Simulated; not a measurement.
YAl3 (space group P6_3/mmc)

```yaml
crystal:
  lattice:
    - [6.20798, 0.00000, 0.00000]
    - [-3.10399, 5.37627, 0.00000]
    - [0.00000, 0.00000, 4.59292]
  atoms:
    - { symbol: Y, position: [0.33333, 0.66667, 0.75000] }
    - { symbol: Y, position: [0.66667, 0.33333, 0.25000] }
    - { symbol: Al, position: [0.14789, 0.29579, 0.25000] }
    - { symbol: Al, position: [0.85211, 0.70421, 0.75000] }
    - { symbol: Al, position: [0.85211, 0.14789, 0.75000] }
    - { symbol: Al, position: [0.14789, 0.85211, 0.25000] }
    - { symbol: Al, position: [0.70421, 0.85211, 0.25000] }
    - { symbol: Al, position: [0.29579, 0.14789, 0.75000] }
```

The slice is a (-1 1 0 0) plane (indices of the conventional cell) through the point (0.704, 0.852, 0.250) (fractional), spanned by u = [001] and v = [110] in vectors of this cell: u (4.59 Å) and v (6.21 Å, at 90° to u). It covers one period; positions are fractions (u, v).

The numbers are results of PBEsol (plane waves to 420 eV, PAW, scalar-relativistic), not measurements. k mesh 9×9×10. These are valence fields of a PAW run, semicore shells included where kept as valence: close to a nucleus they are smooth pseudo fields. This structure of YAl3 comes from the Materials Project and wasn't matched to a measured cell, so whether it has been observed is unchecked. YAl3 is run without spin polarisation. YAl3 was relaxed with its symmetry unable to fall.

### Question
The ELF has a maximum on the shortest Al–Al line in this plane, between the two atoms. Where, and how high?

### Answer
About 0.70, around the midpoint: the two Al atoms are equivalent by symmetry, and the ELF is nearly flat there.

### Question
What is the valence density on the shortest Al–Al line in this plane (2.75 Å), at its midpoint?

### Answer
0.23 e/Å³.

### Question
Predict the map of the electron localisation function (ELF) on the slice.

### Answer
```
|xxxxxx33889988887766666666778888998833xxxx|
|xxxx116699998866554444444455668899996611xx|
|334466889988664433221111223344668899886644|
|889999998866442211111111111122446688999999|
|999999886644221111111111111111224466889999|
|998888664422110011223333221100112244668888|
|777766553311001122445555442211001133556677|
|777766553311001122556666552211001133556677|
|888877663311000022335555332200001133667788|
|999988775533110011222222221100113355778899|
|999999887755331111111111111111335577889999|
|777788998877553311111111111133557788998877|
|001144889988775544332222334455778899884411|
|xxxx005588998877665555555566778899885500xx|
|xxxxxx33889988887777777777778888998833xxxx|
|xxxxxx22779988888888888888888888997722xxxx|
|xxxx003377888888889999999988888888773300xx|
|000022557777778888999999998888777777552200|
|555566666666667788889999888877666666666655|
|888888776666666677777777777766666666778888|
|999988776655555566665555666655555566778899|
|999988776655555555555555555555555566778899|
|999988776655556666666666666666555566778899|
|777777776666667777888888887777666666777777|
|223344667777777788999999998877777777664433|
|xxxx004477888888889999999988888888774400xx|
|xxxxxx22778888888888999988888888887722xxxx|
|xxxxxx22779988888888888888888888997722xxxx|
```
Scale: ten equal steps from 0.05 (start of '0') to 0.73 (end of '9'), in the order '0123456789'. Values: electron localisation function (ELF). The map has 21 points along u (two characters each, u = 0 at the left) and 28 along v (v = 0 in the bottom row). Points within 0.5 Å of a nucleus are blanked (x), as the pseudised field means little there.
